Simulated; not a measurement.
Input and command of a plane-wave DFT calculation:

```yaml
crystal:
  lattice:
    - [-1.6260553408, 1.6260553408, 2.5440611206]
    - [1.6260553408, -1.6260553408, 2.5440611206]
    - [1.6260553408, 1.6260553408, -2.5440611206]
  atoms:
    - { symbol: Co, position: [0.0, 0.0, 0.0], spin: 1.09 }
    - { symbol: C, position: [0.3743146581, 0.3743146581, 0.0] }
    - { symbol: C, position: [0.6256853419, 0.6256853419, 0.0] }
basis:
  ecutwfc: 500
kpoints:
  mp_grid: { grid: [18, 18, 18] }
hamiltonian:
  xc: r2scan
scf:
  occupations: { method: gaussian, width: 0.1 }
output:
  forces: true
  stress: true
  eigenvalues: true
  populations: true
magnetization:
  spin_polarized: true
relax:
  adjacent_minimum: "off"
  f_tol: 0.01
  max_steps: 60
  cell: { stress_tol: 0.1 }
```

```bash
dft run input.yaml --threads 1 --pin off --max-ram 2560MiB --backend cpu --events-out ev --progress --plain --runs-dir out
```

Processor: Arm Neoverse V1, 1 thread, on a host shared with other jobs.

Q: How long does it run, and how much memory does it take?

A: About 4.9 min on 1 thread of Arm Neoverse V1 (shared host), peak memory 0.81 GiB. It solves 18 bands at 480 k points (the mesh reduced by symmetry) with about 673 plane waves (on the last cell), in 43 SCF iterations over 4 ionic steps.
